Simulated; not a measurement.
### Question
Monolayer GaInZnO$_{4}$ (InGaZnO4 single slab-type, P3m1 in the vacuum cell, 7 atoms, planes O–Ga–O–In–O–Zn–O from bottom to top) is relaxed with DFT-PBE with PAW potentials. What in-plane lattice and thickness result?

### Answer
a = 3.284 Å; 7.12 Å between the outermost nuclei.

Electronic character: metallic in PBE, which tends to underestimate gaps. Work function: 6.21 from the upper, 4.20 eV from the lower vacuum level. Step of the vacuum level across the layer: 2.01 eV. Gap with spin–orbit coupling: none.

The layer was typed in or built on a layer type; whether it exists free-standing was not checked. The cell was relaxed with PBE under the symmetry of its start; whether a distortion lowers the energy is not shown. Spin–orbit coupling is left out wherever it is not named.

Potentials: the later of the program's two PAW sets.
